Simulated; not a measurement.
Input:

Input:
```yaml
crystal:
  lattice:
    - [4.1971497685, 0.0, 0.0]
    - [-2.0985748842, 3.634838323, 0.0]
    - [0.0, 0.0, 10.2713735696]
  atoms:
    - { symbol: Pb, position: [0.3331792331, 0.0, 0.3333333333] }
    - { symbol: Pb, position: [0.0, 0.3331792331, 0.6666666667] }
    - { symbol: Pb, position: [0.6668207669, 0.6668207669, 0.0] }
    - { symbol: S, position: [0.3333725903, 0.0, 0.8333333333] }
    - { symbol: S, position: [0.0, 0.3333725903, 0.1666666667] }
    - { symbol: S, position: [0.6666274097, 0.6666274097, 0.5] }
kpoints:
  mp_grid: { grid: [8, 8, 3] }
basis: { xc_grid: 2 }
hamiltonian:
  xc: pbe
  dispersion: d3bj
  pseudopotentials: { kind: paw }
scf:
  occupations: { method: gaussian, width: 0.01 }
relax:
  f_tol: 0.01
  max_steps: 60
  cell: { stress_tol: 0.008 }
output: { eigenvalues: true }
```

Output (shortened):

```
Pseudopotential: Pb, paw, valence charge 14
Pseudopotential: S, paw, valence charge 6
Functional definition: PBE
Crystal: 6 atoms, lattice volume = 156.700 Å³
Basis set: ecut = 420 eV, 2981 PW (Γ), exchange–correlation on 60×60×144 points (8 copies of the dense FFT grid, shifted against one another)
Bands: 36, of which v1, the nominal top of the filled ones, is band 30 counted from 1 (29 counted from 0)
Symmetry: 6 space group operations
Space group: P3121 (ITA 152), of the structure as read, at distance tolerance 5.4e-5 Å
k-points: 25 of 192 (time reversal used)
SCF iter   1: F=—  HF=-38430.758513 eV  |F-HF|=—  |Δ(HF+E_count)|=         —  Δρ=7.56e-4  dr2=1.25e-3  ethr=1.77e-3  ⟨swp⟩=7.1  Hψ=4072  notcnv=0
preconditioner: auto → Resta (q_TF=auto, 2.325 Å⁻¹)
SCF iter   2: F=—  HF=-38430.756092 eV  |F-HF|=—  |Δ(HF+E_count)|=   2.42e-3  Δρ=4.33e-4  dr2=2.99e-4  ethr=2.09e-6  ⟨swp⟩=2.5  Hψ=2036  notcnv=0  defer=39
SCF iter   3: F=—  HF=-38430.756216 eV  |F-HF|=—  |Δ(HF+E_count)|=   1.24e-4  Δρ=1.34e-4  dr2=2.27e-5  ethr=4.98e-7  ⟨swp⟩=2.0  Hψ=1205  notcnv=0  defer=39
SCF iter   4: F=—  HF=-38430.756289 eV  |F-HF|=—  |Δ(HF+E_count)|=   7.36e-5  Δρ=5.48e-5  dr2=5.04e-6  ethr=3.79e-8  ⟨swp⟩=3.0  Hψ=1639  notcnv=0  defer=39
SCF iter   5: F=—  HF=-38430.756294 eV  |F-HF|=—  |Δ(HF+E_count)|=   4.65e-6  Δρ=1.36e-5  dr2=2.90e-7  ethr=8.40e-9  ⟨swp⟩=2.0  Hψ=1212  notcnv=0  defer=39
SCF iter   6: F=-38430.756294 eV  HF=-38430.756294 eV  |F-HF|=6.02e-9  |Δ(HF+E_count)|=   4.03e-7  Δρ=2.23e-6  dr2=6.17e-9  ethr=1.67e-10  ⟨swp⟩=9.3  Hψ=4424  notcnv=0
SCF 1 converged in 6 iterations: F = -38430.756294 eV  dr2 = 6.17e-9
relax step   1: F+E_penalty+E_count = -38430.75629449 eV  Δ(F+E_penalty+E_count) = +0.000e0 eV  max|allowed force component| = 1.063e-3 eV/Å  Δτ_max = 0.0000 Å  P = +0.003 GPa  Ω = 156.700 Å³  (6 SCF iters, dr2 threshold 1.00e-7 eV, accepted)
Crystal: 6 atoms, lattice volume = 156.714 Å³
iter 1 solved again at ethr=5.56e-9 eV; its pass at ethr=3.10e-3 eV (dr2=3.34e-6 eV) is discarded
SCF iter   1: F=—  HF=-38430.756236 eV  |F-HF|=—  |Δ(HF+E_count)|=         —  Δρ=2.28e-5  dr2=1.26e-6  ethr=5.56e-9  ⟨swp⟩=3.5  Hψ=5100  notcnv=0
preconditioner: auto → Resta (q_TF=auto, 2.325 Å⁻¹)
SCF iter   2: F=—  HF=-38430.756300 eV  |F-HF|=—  |Δ(HF+E_count)|=   6.44e-5  Δρ=1.38e-5  dr2=4.84e-7  ethr=2.09e-9  ⟨swp⟩=1.1  Hψ=902  notcnv=0
SCF iter   3: F=—  HF=-38430.756300 eV  |F-HF|=—  |Δ(HF+E_count)|=   1.30e-8  Δρ=2.81e-6  dr2=1.48e-8  ethr=8.07e-10  ⟨swp⟩=2.0  Hψ=1275  notcnv=0
SCF iter   4: F=-38430.756300 eV  HF=-38430.756300 eV  |F-HF|=8.37e-10  |Δ(HF+E_count)|=   6.02e-9  Δρ=9.66e-7  dr2=1.07e-9  ethr=1.88e-12  ⟨swp⟩=4.2  Hψ=4112  notcnv=0
SCF 2 converged in 4 iterations: F = -38430.756300 eV  dr2 = 1.07e-9
relax step   2: F+E_penalty+E_count = -38430.75630032 eV  Δ(F+E_penalty+E_count) = -5.829e-6 eV  max|allowed force component| = 5.262e-4 eV/Å  Δτ_max = 0.0005 Å  P = -0.002 GPa  Ω = 156.714 Å³  energy of the carried Pulay correction = -1.431e-6 eV  (4 SCF …
Crystal: 6 atoms, lattice volume = 156.714 Å³
iter 1 solved again at ethr=1.31e-7 eV; its pass at ethr=3.10e-3 eV (dr2=7.89e-5 eV) is discarded
SCF iter   1: F=—  HF=-38430.756230 eV  |F-HF|=—  |Δ(HF+E_count)|=         —  Δρ=1.91e-6  dr2=3.26e-9  ethr=1.31e-7  ⟨swp⟩=3.2  Hψ=6871  notcnv=0
preconditioner: auto → Resta (q_TF=auto, 2.325 Å⁻¹)
SCF iter   2: F=—  HF=-38430.756299 eV  |F-HF|=—  |Δ(HF+E_count)|=   6.83e-5  Δρ=5.99e-7  dr2=6.72e-10  ethr=5.43e-12  ⟨swp⟩=3.7  Hψ=2353  notcnv=0
SCF iter   3: F=—  HF=-38430.756299 eV  |F-HF|=—  |Δ(HF+E_count)|=  1.46e-10  Δρ=3.30e-7  dr2=1.90e-10  ethr=1.12e-12  ⟨swp⟩=2.0  Hψ=1121  notcnv=0
SCF iter   4: F=—  HF=-38430.756299 eV  |F-HF|=—  |Δ(HF+E_count)|=  2.26e-10  Δρ=1.03e-7  dr2=1.71e-11  ethr=1.00e-12  ⟨swp⟩=2.0  Hψ=1089  notcnv=0
SCF iter   5: F=—  HF=-38430.756299 eV  |F-HF|=—  |Δ(HF+E_count)|=  3.64e-11  Δρ=5.74e-8  dr2=2.95e-12  ethr=1.00e-12  ⟨swp⟩=1.0  Hψ=900  notcnv=0
SCF iter   6: F=-38430.756299 eV  HF=-38430.756299 eV  |F-HF|=7.28e-12  |Δ(HF+E_count)|=  1.46e-11  Δρ=1.61e-8  dr2=2.40e-13  ethr=1.00e-12  ⟨swp⟩=5.4  Hψ=3431  notcnv=0
SCF 3 converged in 6 iterations: F = -38430.756299 eV  dr2 = 2.40e-13
relax step   3: F+E_penalty+E_count = -38430.75629865 eV  Δ(F+E_penalty+E_count) = +1.670e-6 eV  max|allowed force component| = 5.248e-4 eV/Å  Δτ_max = 0.0000 Å  P = -0.002 GPa  Ω = 156.714 Å³  stress off target by 3.44e-3 GPa  SCF on the basis re-selected at …
basis re-selected at this cell: Δ(F+E_penalty+E_count) = +1.670e-6 eV, ΔP = +0.000 GPa vs the last step
the relaxation is at rest under the 6 symmetry operations that the run kept from its start: a minimum is not shown …
dispersion: the relaxed geometry stands within reach of a switch of an atom's C6, across which e_disp changes (each atom's share, over what another start of …
SCF converged after 6 iterations
Stability not checked: this state was not tested for a lower state beside it, because too few of the mixer's solves of this state at the end of the SCF gave a …
Free energy (F): -38430.756299 eV
Harris-Foulkes:  -38430.756299 eV  (|F-HF|=7.28e-12)
Internal energy: -38430.756299 eV  (E = F + TS)
E sigma→0 (E₀):  -38430.756299 eV
Fermi energy:    8.636164 eV
--- Per-component energies (eV) ---
  E_band       = -166.590034
  E_kinetic    = 1181.115937
  E_local      = -3667.161198  (includes V_loc(G=0)·N_el)
  E_nonlocal   = 1135.625115
  E_hartree    = 1425.813098
  E_xc         = -955.811147
  E_vxc        = -661.752822  (∫ρ·V_xc dr)
  E_paw        = -33010.114327  (= ΣΔE_a)
  E_vpaw       = -1006.043421  (= ΣTr[D̂ρ^β])
  E_aug_tail   = 0.000157  (compensation charges beyond the density's cutoff)
  E_ewald      = -4538.142857
  E_disp       = -2.081077  (pairwise vdW)
  E_smearing   =  0.000000  (= −TS)
  E_closure    =  0.000000  (closes the sum)
  Σ components = -38430.756299   (vs F -38430.756299, Δ=0.00e0)
  [band-id]    e_kinetic+e_local+e_nonlocal+2·e_hartree+e_vxc+e_vpaw+e_augmentation_tail = -166.590035   (vs E_band -166.590034, Δ=-1.37e-6)
--- Forces (eV/Å), atoms counted from 1 ---
  atom   1  Pb     0.00040034     0.00000000     0.00000000
  atom   2  Pb    -0.00020017     0.00034671     0.00000000
  atom   3  Pb    -0.00020017    -0.00034671     0.00000000
  atom   4  S      0.00052475     0.00000000     0.00000000
  atom   5  S     -0.00026238     0.00045445     0.00000000
  atom   6  S     -0.00026238    -0.00045445     0.00000000
  max |Σ_I F_I| component: 0.0 eV/Å
--- Stress (GPa, compression-positive) ---
       -0.001750       0.000000       0.000000
        0.000000      -0.001750       0.000000
        0.000000       0.000000      -0.003438
  P = ⅓ Tr σ = -0.0023 GPa (-0.023 kbar)
--- Band table (eV; the first three rows and the last of 25) ---
  k-point 0: bands = ["-8.4093", "-8.4092", "-8.4092", "-8.4092", "-8.3987", "-8.3987", "-8.3983", "-8.3956", "-8.3956", "-8.3826", "-8.3826", "-8.3610", "-8.3609", "-8.3609", "-8.3609", "-5.1563", "-4.3331", "-4.3331", "0.3145", "0.3145", "2.4013", "6.2610", …
  k-point 1: bands = ["-8.4157", "-8.4157", "-8.4000", "-8.4000", "-8.3978", "-8.3966", "-8.3962", "-8.3962", "-8.3953", "-8.3835", "-8.3835", "-8.3753", "-8.3753", "-8.3512", "-8.3512", "-5.0510", "-4.7529", "-3.9765", "-0.3104", "1.2102", "2.0360", …
  k-point 2: bands = ["-8.4258", "-8.4145", "-8.4063", "-8.3991", "-8.3988", "-8.3965", "-8.3949", "-8.3949", "-8.3927", "-8.3864", "-8.3815", "-8.3689", "-8.3676", "-8.3604", "-8.3540", "-5.0377", "-4.2321", "-4.2270", "0.3361", "0.3801", "2.0041", "5.5416", …
  k-point 24: bands = ["-8.4893", "-8.4736", "-8.4530", "-8.3979", "-8.3975", "-8.3901", "-8.3849", "-8.3837", "-8.3802", "-8.3719", "-8.3692", "-8.3632", "-8.3500", "-8.3459", "-8.3425", "-3.6894", "-3.5874", "-3.5246", "-0.0172", "0.2824", "0.4123", …
--- Relaxed structure (2 steps of the walk, 2 accepted, 1 SCFs on fresh bases) ---
  F+E_penalty+E_count = -38430.75629865 eV   max|allowed force component| = 5.248e-4 eV/Å   (the final SCF, on the basis selected at the relaxed cell)
  cell:  # Å, volume = 156.7140 Å³
    - [4.196219164025551, -2.8861048579359985e-11, 0.0]
    - [-2.0981095819877806, 3.6340323959076577, 0.0]
    - [-1.2528632812578145e-19, 1.7301571412916638e-19, 10.27686944752421]
  atoms:
    - { symbol: Pb, position: [0.3332925322966363, 0.0, 0.3333333333333333] }
    - { symbol: Pb, position: [0.0, 0.3332925322966363, 0.6666666666666666] }
    - { symbol: Pb, position: [0.6667074677033635, 0.6667074677033636, 0.0] }
    - { symbol: S, position: [0.3333101243933339, 0.0, 0.833333333333333] }
    - { symbol: S, position: [0.0, 0.333310124393334, 0.16666666666666666] }
    - { symbol: S, position: [0.6666898756066659, 0.6666898756066659, 0.49999999999999994] }
```

Cost: about 40 core-seconds (a rough figure) on shared cores.

The relaxed structure is rock salt (Fm-3m) within a small tolerance, written in a hexagonal cell of three formula units. The PBE+D3(BJ) relaxation held only the 6 symmetry operations of its start, P3121. Spin–orbit coupling is left out wherever it is not named.

Potentials: the later of the program's two PAW sets.

The program is a plane-wave DFT code.
